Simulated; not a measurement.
## ThTl₃ in the AuCu3-type structure

Method: LDA, scalar-relativistic; no spin polarisation; PAW, 420 eV, Γ-centred 8×8×8 mesh, 0.05 eV Gaussian smearing; PAW files: the program's generated set soft_2.

```xyz
4
Lattice="4.7000 0.0000 0.0000 0.0000 4.7000 0.0000 0.0000 0.0000 4.7000" Properties=species:S:1:pos:R:3 pbc="T T T"
Th    0.0000    0.0000    0.0000
Tl    0.0000    2.3500    2.3500
Tl    2.3500    2.3500    0.0000
Tl    2.3500    0.0000    2.3500
```

The start was a prototype's sites filled with these elements; the Crystallography Open Database holds the compound in this structure.

Problem. Which orbitals carry the states at the Fermi level, and how many states are there?

Solution. Within 0.1 eV of it: Tl 6p 38 %, Th 6d 28 %, Th 5f 21 % (shares among the projected shells; no valence p shell of Th is among them). The density of states at the Fermi level is about 3 states/eV per cell, averaged over 0.3 eV.

Density of states (tetrahedra, averaged over 0.4 eV; states/eV per cell of 4 atoms; energy in eV from the Fermi level; projections on Löwdin-orthogonalised atomic orbitals, summed over sites):

```
    E  total  Th 5f  Tl 6p  Th 6d  Tl 6s  Th 7s
-5.65    1.7    0.0    0.3    0.2    1.1    0.0
-5.25    1.3    0.0    0.2    0.2    0.8    0.0
-4.85    1.0    0.0    0.1    0.2    0.6    0.0
-4.45    0.8    0.0    0.1    0.1    0.5    0.0
-4.05    0.2    0.0    0.0    0.0    0.2    0.0
-3.65    0.1    0.0    0.0    0.0    0.0    0.0
-3.25    0.3    0.0    0.2    0.1    0.0    0.0
-2.85    1.3    0.0    0.8    0.2    0.1    0.1
-2.45    1.1    0.0    0.6    0.2    0.1    0.1
-2.05    1.4    0.1    0.8    0.3    0.1    0.1
-1.65    3.0    0.1    1.7    1.0    0.1    0.0
-1.25    4.0    0.1    2.1    1.5    0.1    0.0
-0.85    3.0    0.2    1.3    1.2    0.2    0.0
-0.45    1.8    0.2    0.8    0.6    0.1    0.0
-0.05    2.6    0.5    1.0    0.7    0.2    0.0
 0.35    2.3    0.7    0.8    0.5    0.2    0.0
 0.75    3.8    2.0    1.0    0.6    0.2    0.0
 1.15    4.5    2.9    0.8    0.5    0.1    0.0
 1.55    9.8    8.5    0.5    0.5    0.1    0.0
 1.95   14.1   11.9    0.5    1.4    0.1    0.0
 2.35    5.4    2.9    0.6    1.4    0.3    0.1
 2.75    5.9    2.0    0.7    2.3    0.6    0.2
 3.15    4.7    0.9    0.7    2.1    0.6    0.1
 3.55    2.6    0.4    0.7    1.0    0.4    0.1
 3.95    3.3    0.4    1.3    1.0    0.4    0.1
 4.35    2.6    0.2    0.9    0.7    0.5    0.1
 4.75    2.5    0.1    1.1    0.7    0.4    0.1
 5.15    1.3    0.0    0.7    0.3    0.1    0.0
```

With 51 valence electrons in the calculation's cell and no magnetic order, the bands, two electrons each, can't all be full or empty: band theory demands a metal. (Only strong correlation, outside this picture, could make a Mott insulator of it.)

No spin–orbit coupling, a notable omission for heavy elements.

Cost: the LDA single point behind this (4 atoms in its input) needed 10 s of wall time on 4 threads (processor not recorded). Command: `dft run input.yaml --threads 4 --pin off --max-ram 4096MiB --backend cpu --events-out ev --progress --plain --runs-dir out`. The program was a development build.
